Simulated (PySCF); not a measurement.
A molecule has these computed properties:

orbital gap (PBE0/def2-TZVP, PySCF; gas phase, geometry B3LYP-D3(BJ)/def2-SVP): 7.72 eV
orbital gap (PBE/def2-TZVP, PySCF; gas phase, geometry B3LYP-D3(BJ)/def2-SVP): 5.26 eV
dipole moment (PBE0/def2-TZVP, PySCF; gas phase, geometry B3LYP-D3(BJ)/def2-SVP): 3.93 D
dipole moment (PBE/def2-TZVP, PySCF; gas phase, geometry B3LYP-D3(BJ)/def2-SVP): 3.78 D
highest occupied level (PBE0/def2-TZVP, PySCF; gas phase, geometry B3LYP-D3(BJ)/def2-SVP): -6.90 eV
highest occupied level (PBE/def2-TZVP, PySCF; gas phase, geometry B3LYP-D3(BJ)/def2-SVP): -5.52 eV

Identify it.
A. C5H9NO (SMILES CN1CCCC1=O)
B. C6H6 (SMILES C=C=CC#CC)
C. C3H6GaNO (SMILES [CH3][Ga]([CH3])[N]=C=O)
D. C4H4BNO (SMILES N#CC1=CCB1O)

A, C5H9NO (SMILES CN1CCCC1=O). The others differ: C3H6GaNO (SMILES [CH3][Ga]([CH3])[N]=C=O) has orbital gap 4.49 eV (PBE/def2-TZVP, PySCF; gas phase, geometry PBE0-D3(BJ)/def2-SVP) and highest occupied level -6.34 eV (PBE/def2-TZVP, PySCF; gas phase, geometry PBE0-D3(BJ)/def2-SVP); C4H4BNO (SMILES N#CC1=CCB1O) has orbital gap 4.16 eV (PBE/def2-TZVP, PySCF; gas phase, geometry PBE0-D3(BJ)/def2-SVP) and highest occupied level -6.97 eV (PBE/def2-TZVP, PySCF; gas phase, geometry PBE0-D3(BJ)/def2-SVP); C6H6 (SMILES C=C=CC#CC) has orbital gap 4.00 eV (PBE/def2-TZVP, PySCF; gas phase, geometry PBE-D3(BJ)/def2-SVP) and orbital gap 5.92 eV (PBE0/def2-TZVP, PySCF; gas phase, geometry PBE-D3(BJ)/def2-SVP).
